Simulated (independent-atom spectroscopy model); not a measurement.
# Microprobe k-ratios of CoTeMoO₆

Material: CoTeMoO₆, density 5.016 g/cm³ (from a DFT-relaxed cell). k-ratios are calculated against notional pure-element standards by Monte Carlo with 8000 tracks; absorption is included, secondary fluorescence is not, and H to Be give no line. Absorption of lines under 1 keV comes from tables that are poor there, so their k-ratios are uncertain by tens of per cent; lines near an edge of the matrix are ill-defined too.

Beam 15 keV at normal incidence, take-off angle 52.5°.

```csv
line,mass share (%),k-ratio,k / mass fraction,escaping fraction,mean depth (nm)
Co Kα,15.6,0.153,0.98,0.97,250
Te Lα,33.7,0.277,0.82,0.91,310
Mo Lα,25.4,0.223,0.88,0.83,340
O Kα,25.4,0.143,0.56,0.33,380
```

Run: 0.66 s of CPU time on 1 thread of Intel(R) Xeon(R) Processor @ 2.60GHz (shared host), peak memory 0.87 GiB. The time includes the standards where they had not yet been cached.
